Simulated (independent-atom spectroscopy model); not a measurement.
## X-ray reflectivity of SiO₂ / TiO₂ / C / La / MgO

Model calculation of the specular X-ray reflectivity by Parratt recursion with Névot-Croce roughness and Henke factors; no beam divergence or background; θ is the grazing angle of incidence, not 2θ. Photon energy 8047.8 eV; layers from the top.

| layer | density (g/cm³) | thickness (nm) | roughness of its top (nm) |
| --- | --- | --- | --- |
| SiO₂ | 2.1 | 52.4 | 0.17 |
| TiO₂ | 4.18 | 10.5 | 0.24 |
| C | 2.16 | 6.39 | 0.23 |
| La | 5.93 | 4.47 | 0.81 |
| MgO | 3.58 | substrate | 0.56 |

| θ (°) | log₁₀ R |
| --- | --- |
| 0.06 | 0.00 |
| 0.07 | 0.00 |
| 0.08 | 0.00 |
| 0.09 | -0.01 |
| 0.1 | -0.01 |
| 0.11 | -0.01 |
| 0.12 | -0.01 |
| 0.13 | -0.01 |
| 0.14 | -0.01 |
| 0.15 | -0.01 |
| 0.16 | -0.01 |
| 0.17 | -0.02 |
| 0.18 | -0.02 |
| 0.19 | -0.02 |
| 0.2 | -0.03 |
| 0.21 | -0.06 |
| 0.22 | -0.36 |
| 0.23 | -0.19 |
| 0.24 | -0.13 |
| 0.25 | -0.33 |
| 0.26 | -0.46 |
| 0.27 | -0.34 |
| 0.28 | -0.60 |
| 0.29 | -0.87 |
| 0.3 | -1.39 |
| 0.31 | -1.77 |
| 0.32 | -1.11 |
| 0.33 | -0.81 |
| 0.34 | -0.74 |
| 0.35 | -0.86 |
| 0.36 | -1.13 |
| 0.37 | -1.24 |
| 0.38 | -1.01 |
| 0.39 | -0.88 |
| 0.4 | -0.91 |
| 0.41 | -1.11 |
| 0.42 | -1.47 |
| 0.43 | -1.61 |
| 0.44 | -1.41 |
| 0.45 | -1.33 |

The reflectivity stays below one half from 0.25° on. Away from its ends the grid shows 5 minima deeper than 0.02 in log₁₀ R, and log₁₀ R is -1.3 at 0.45°.
